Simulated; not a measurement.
Ga in space group P2_1/m (No. 11; Ga on 2e) under volume change, LDA (plane waves, PAW), shape and atoms relaxed at each volume.

```
V (Å³/atom)  E − E(relaxed) (meV/atom)     P (GPa)
-----------  -------------------------  ----------
15.736                            35.0        8.01
16.255                            14.4        4.80
16.773                      (withheld)  (withheld)
17.292                             0.0        0.00
17.811                             2.7       -1.77
18.330                      (withheld)  (withheld)
18.849                            23.7       -4.53
```

Problem. What belongs in the gaps?

Solution. 
- 18.330, E − E(relaxed) (meV/atom): 11.0
- 18.330, P (GPa): -3.28
- 16.773, E − E(relaxed) (meV/atom): 3.2
- 16.773, P (GPa): 2.15

Problem. What does a third-order Birch–Murnaghan fit give for V₀, B₀ and B′?

Solution. V₀ = 17.29 Å³/atom, B₀ = 65.9 GPa, B′ = 5.4.

The first step of the workflow began from a Materials Project structure, measured or hypothetical; the Crystallography Open Database files this formula in space group No. 63, but the cells were not matched. It is not the phase usual at ambient conditions (space group No. 64). The cell lies within 0.08 Å of space group Cmcm, so the lower symmetry may be a remainder of the relaxation. Symmetry was held in the LDA relaxation; of distortions, only those at the zone centre were tested. Spin–orbit coupling is left out wherever it is not named.

Potentials: the later of the program's two PAW sets.
